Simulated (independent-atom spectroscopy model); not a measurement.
## X-ray fluorescence of LaSc₃B₄O₁₂

Material: LaSc₃B₄O₁₂, density 3.817 g/cm³ (from a DFT-relaxed cell). Calculated with the Sherman equation for a thick sample under monochromatic light: primary fluorescence only, ideal detector. Only a fixed set of main lines is modelled (Kα, Kβ; from Sc Lℓ, Lη, Lα, Lβ1-4,6,15, Lγ1-3; from Gd Mα and Mβ, which are rough), and Siegbahn partners within 80 eV are merged at their weighted mean. Lines under 1 keV or 0.3 % are left out.

Conditions: 17.479 keV photons, incidence 30°, take-off 60° from the surface.

| energy (keV) | assignment | relative intensity | depth (μm) |
| --- | --- | --- | --- |
| 4.089 | Sc Kα1,2 | 100.0 | 11 |
| 4.121 | La Lℓ | 2.0 | 11 |
| 4.460 | Sc Kβ1,3 | 15.6 | 13 |
| 4.529 | La Lη | 0.50 | 6.3 |
| 4.649 | La Lα1,2 | 32.9 | 6.7 |
| 5.042 | La Lβ1 | 23.1 | 8.0 |
| 5.062 | La Lβ4 | 5.1 | 8.1 |
| 5.143 | La Lβ3 | 8.1 | 8.4 |
| 5.212 | La Lβ6 | 0.38 | 8.7 |
| 5.384 | La Lβ2,15 | 7.5 | 9.3 |
| 5.792 | La Lγ1 | 3.7 | 7.7 |
| 6.069 | La Lγ2,3 | 2.7 | 7.3 |

The depth is the 1/e sampling depth of each line in this geometry.

Problem. How do the shares of the listed intensity compare with the atomic fractions?

Solution. Sc: 57.3 % of the intensity, 15.0 % of the atoms; La: 42.7 % of the intensity, 5.0 % of the atoms. Excitation, fluorescence yield and absorption in the matrix differ from line to line. No peak is listed for B, O (not excited, outside the range or under the cut).
